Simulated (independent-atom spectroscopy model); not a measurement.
Simulated: angle-resolved photoelectron peak ratio of a uniform film on a substrate, with effective attenuation lengths from TPP-2M inelastic mean free paths (nominal band gaps) corrected for elastic scattering by the single-scattering albedo, Dirac-Hartree-Slater cross sections, magic-angle geometry in the dipole approximation. Angles are from the surface normal. Film Rh (11.79 g/cm³) on Si (2.33 g/cm³), photon energy 1486.7 eV, peaks Rh 3d5/2 (film) and Si 2s (substrate).

Attenuation lengths: 1.24 nm for the film peak in the film, 1.38 nm for the substrate peak in the film and 2.75 nm in the substrate.

Question: The model is R = R∞·[1 − exp(−d/(L_f cos θ))]/exp(−d/(L_s cos θ)), with L_f and L_s the lengths of the film and substrate peaks in the film, and R∞ = 5.349 the ratio of the two bulk signals. How thick is the film?

| emission angle (°) | film/substrate ratio |
| --- | --- |
| 0 | 2.92 |
| 10 | 2.97 |
| 20 | 3.15 |
| 30 | 3.48 |
| 40 | 4.05 |
| 45 | 4.49 |
| 50 | 5.08 |
| 55 | 5.92 |

Answer: d = 0.56 nm. At normal emission 1 − exp(−d/L_f) = 0.364 and exp(−d/L_s) = 0.666, which gives R ≈ 2.92.
